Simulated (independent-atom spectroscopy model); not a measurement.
k-ratios are calculated against notional pure-element standards by Monte Carlo with 8000 tracks; absorption is included, secondary fluorescence is not, and H to Be give no line.

Question: At 15 keV and take-off angle 52.5° a compound of density 3.097 g/cm³ gives the k-ratios Mn Kα 0.129, Al Kα 0.798. It holds only these elements. What is its simplest formula?

Answer: The composition follows by iterating the matrix correction: MnAl₁₂, with mass fractions Mn 14.5 %, Al 85.5 %. The matrix corrections, mass fraction over k-ratio, are Mn 1.12, Al 1.07; the escaping fractions of the generated X-rays are Mn 0.98, Al 0.83.

Run: 0.69 s of CPU time on 1 thread of Intel(R) Xeon(R) Processor @ 2.60GHz (shared host), peak memory 0.87 GiB. The time includes the standards where they had not yet been cached.
